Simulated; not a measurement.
Volume from PBE minus that from PBEsol (% of the latter), each on its own relaxed cell (plane waves, PAW; no spin–orbit coupling, no Hubbard U), over 19 phases of the class «oxides of main-group metals» (silicon and cadmium are counted in): what sign and size do you expect?

Mean 3.9 %, median 3.8 %, mean absolute 3.9 %; eight in ten lie between 3.0 and 4.9 %, and 100 % are above zero.

Some cases that may be named, with their rank among the 19 from the lowest: SiO2, rutile 2.4 % (rank 1); MgO, rock salt 2.8 % (rank 2); In2O3, bixbyite 3.8 % (rank 10); CdO, rock salt 5.0 % (rank 18); SnO, zinc blende 5.8 % (rank 19).

The phases are those computed here (of each formula those with measured values and the lowest at some level), not a balanced benchmark, and neither functional is the truth. Pairs that end in unlike spin orders or unlike minima (c/a over 6 % apart, 30 % for weakly bound crystals), magnets with 4f shells, solids of gases and phases set aside for tests are left out.

Typed or built starts, not in the databases checked: SnO, zinc blende. Not the usual ambient phase: SiO2, rutile; SnO, zinc blende. Unstable at this level: SnO, zinc blende with PBEsol. All cells were relaxed under the symmetry of their starts (and spin orders); stability against distortions was not tested throughout. Spin–orbit coupling is left out wherever it is not named.

Potentials: the later of the program's two PAW sets.

The program is a plane-wave DFT code.
